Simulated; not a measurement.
MgInGaO$_{4}$:
```yaml
crystal:
  lattice:
    - [1.67200, 0.96533, 8.43274]
    - [-1.67200, 0.96533, 8.43274]
    - [0.00000, -1.93066, 8.43274]
  atoms:
    - { symbol: In, position: [0.99797, 0.99797, 0.99797] }
    - { symbol: Ga, position: [0.21237, 0.21237, 0.21237] }
    - { symbol: Mg, position: [0.78447, 0.78447, 0.78447] }
    - { symbol: O, position: [0.13509, 0.13509, 0.13509] }
    - { symbol: O, position: [0.87603, 0.87603, 0.87603] }
    - { symbol: O, position: [0.28858, 0.28858, 0.28858] }
    - { symbol: O, position: [0.70548, 0.70548, 0.70548] }
```

Relaxed with PBEsol.

Q: Give the optical modes at the zone centre with their infrared activity from DFPT, plane-wave PAW PBEsol.

A: Transverse frequencies, without the LO–TO term; a row sums one degenerate level.

| ω (cm⁻¹) | degeneracy | IR ((D/Å)²/amu) | activity | symmetry |
|---|---|---|---|---|
| 99 | 2 | 0.00 | IR-inactive | E |
| 185 | 1 | 3.09 | IR | A1 |
| 188 | 2 | 0.15 | IR | E |
| 316 | 1 | 1.49 | IR | A1 |
| 343 | 2 | 23.48 | IR | E |
| 346 | 2 | 9.51 | IR | E |
| 353 | 1 | 16.04 | IR | A1 |
| 510 | 2 | 30.39 | IR | E |
| 514 | 1 | 13.04 | IR | A1 |
| 549 | 2 | 0.67 | IR | E |
| 575 | 1 | 0.00 | IR-inactive | A1 |
| 645 | 1 | 0.10 | IR | A1 |

Q: How high does the top mode go among those that the LO–TO term moves?

A: 643 cm⁻¹ for q along x, 643 cm⁻¹ for q along y, 656 cm⁻¹ for q along z.

Space group R3m. A made-up cell: these elements were put on the sites of a structure type; neither database checked (COD, Materials Project) lists it. Its standing as an ambient phase is unchecked. The cell was relaxed with PBEsol under the symmetry of its start; of distortions, only those at the zone centre were tested.

Potentials: the earlier of the program's two PAW sets. The files were generated under PBE; for other functionals the program regenerates the frozen cores, and for LDA and PBEsol the local potential too.
